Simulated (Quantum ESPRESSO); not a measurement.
Field gradients of Ca(BH$_{4}$)$_{2}$ from the PAW reconstruction of the field gradient on a scalar-relativistic PBE ground state (a modified build of Quantum ESPRESSO, JTH datasets), 30 Ha, k-mesh 3×3×5 through Γ:

```yaml
crystal:
  lattice:
    - [7.06256, 0.00000, 0.00000]
    - [0.00000, 7.06256, 0.00000]
    - [0.00000, 0.00000, 4.26349]
  atoms:
    - { symbol: Ca, position: [0.50000, 0.00000, 0.24722] }
    - { symbol: Ca, position: [0.00000, 0.50000, 0.75278] }
    - { symbol: B, position: [0.19807, 0.31392, 0.25274] }
    - { symbol: B, position: [0.31392, 0.80193, 0.74726] }
    - { symbol: B, position: [0.80193, 0.68608, 0.25274] }
    - { symbol: B, position: [0.68608, 0.19807, 0.74726] }
    - { symbol: H, position: [0.37017, 0.29874, 0.24012] }
    - { symbol: H, position: [0.29874, 0.62983, 0.75988] }
    - { symbol: H, position: [0.62983, 0.70126, 0.24012] }
    - { symbol: H, position: [0.70126, 0.37017, 0.75988] }
    - { symbol: H, position: [0.13478, 0.23937, 0.48961] }
    - { symbol: H, position: [0.23937, 0.86522, 0.51039] }
    - { symbol: H, position: [0.86522, 0.76063, 0.48961] }
    - { symbol: H, position: [0.76063, 0.13478, 0.51039] }
    - { symbol: H, position: [0.17286, 0.48635, 0.25398] }
    - { symbol: H, position: [0.48635, 0.82714, 0.74602] }
    - { symbol: H, position: [0.82714, 0.51365, 0.25398] }
    - { symbol: H, position: [0.51365, 0.17286, 0.74602] }
    - { symbol: H, position: [0.12234, 0.23852, 0.02683] }
    - { symbol: H, position: [0.23852, 0.87766, 0.97317] }
    - { symbol: H, position: [0.87766, 0.76148, 0.02683] }
    - { symbol: H, position: [0.76148, 0.12234, 0.97317] }
```
The cell was made here from a computed Materials Project entry: strained by -2 % along the unique axis and by +1 % across it, atoms relaxed (PBE without dispersion, pw.x of Quantum ESPRESSO, symmetry kept). The parent is Ca(BH4)2 in P-4; whether this form has been observed was not checked. Stability against distortions was not tested.

Vzz is the sum of three terms, each taken along its main axis: the smooth valence density, the ions (nucleus and frozen core) with the augmentation charges of all other spheres, and the all-electron minus smooth density in the atom's own sphere. The split hangs on the datasets.  Cores are frozen. Against all-electron runs on small test molecules, this scheme's |Vzz| missed by +19 % on B, −3 to +1 % on H. Ca had no test against all-electron runs.

```csv
site,smooth valence density,ions and other spheres,own sphere,Vzz (a.u.)
"Ca (atoms 1, 2)",0.048,-0.045,(withheld),(withheld)
"B (atoms 3, 4, 5, 6)",-0.069,0.085,(withheld),(withheld)
"H1 (atoms 7, 8, 9, 10)",-0.350,0.542,(withheld),(withheld)
"H2 (atoms 11, 12, 13, 14)",-0.256,0.435,(withheld),(withheld)
"H3 (atoms 15, 16, 17, 18)",-0.196,0.366,(withheld),(withheld)
"H4 (atoms 19, 20, 21, 22)",-0.255,0.433,(withheld),(withheld)
```

What belongs in the gaps?


- Ca (atoms 1, 2), own sphere: 0.166
- Ca (atoms 1, 2), Vzz (a.u.): 0.169
- B (atoms 3, 4, 5, 6), own sphere: 0.013
- B (atoms 3, 4, 5, 6), Vzz (a.u.): 0.029
- H1 (atoms 7, 8, 9, 10), own sphere: -0.001
- H1 (atoms 7, 8, 9, 10), Vzz (a.u.): 0.191
- H2 (atoms 11, 12, 13, 14), own sphere: -0.001
- H2 (atoms 11, 12, 13, 14), Vzz (a.u.): 0.178
- H3 (atoms 15, 16, 17, 18), own sphere: -0.001
- H3 (atoms 15, 16, 17, 18), Vzz (a.u.): 0.170
- H4 (atoms 19, 20, 21, 22), own sphere: -0.001
- H4 (atoms 19, 20, 21, 22), Vzz (a.u.): 0.178
